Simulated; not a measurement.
Relaxed-ion elastic tensor of SiGeC2 in space group P-4m2 (No. 115; Si on 1a, C on 2g, Ge on 1c) in GPa (Voigt order), the unnamed program at the PBEsol level (PAW); density 4.67 g/cm³, 11.09 Å³ per atom.

```
 460  27.4   127   0.0   0.0   0.0
27.4   460   127   0.0   0.0   0.0
 127   127   351   0.0   0.0   0.0
 0.0   0.0   0.0   213   0.0   0.0
 0.0   0.0   0.0   0.0   213   0.0
 0.0   0.0   0.0   0.0   0.0   117
```

Question: Is the crystal mechanically stable?

Answer: Yes: the smallest eigenvalue of C is 117 GPa.

Question: Work out the Voigt, Reuss and Hill averages.

Answer: K_V = 204, K_R = 204, K_H = 204; G_V = 174, G_R = 159, G_H = 167 GPa.

Question: Give Young's modulus, Poisson's ratio, Pugh's ratio and the universal anisotropy index.

Answer: E = 9KG/(3K + G) = 393 GPa; ν = 0.18; K/G = 1.22 (brittle by the Pugh limit of 1.75); A_U = 5G_V/G_R + K_V/K_R − 6 = 0.47.

Question: Estimate the sound speeds and the Debye temperature.

Answer: v_l = √((K + 4G/3)/ρ) = 9560 m/s, v_t = √(G/ρ) = 5980 m/s, mean 6580 m/s; Θ = (h/k)(3n/4πV)^(1/3) v_m = 879 K.

Question: How much does each axis shrink under pressure?

Answer: Linear compressibilities β_i = Σ_j S_ij (j = 1 to 3): x 1.6, y 1.6, z 1.7 per TPa.

The start of the workflow was typed in or built on a structure type; neither database checked (COD, Materials Project) lists it. Whether it is the stable phase at ambient conditions was not checked. The PBEsol relaxation kept the symmetry of its start; of distortions, only those at the zone centre were tested.

Potentials: the earlier of the program's two PAW sets. The files were generated under PBE; for other functionals the program regenerates the frozen cores, and for LDA and PBEsol the local potential too.
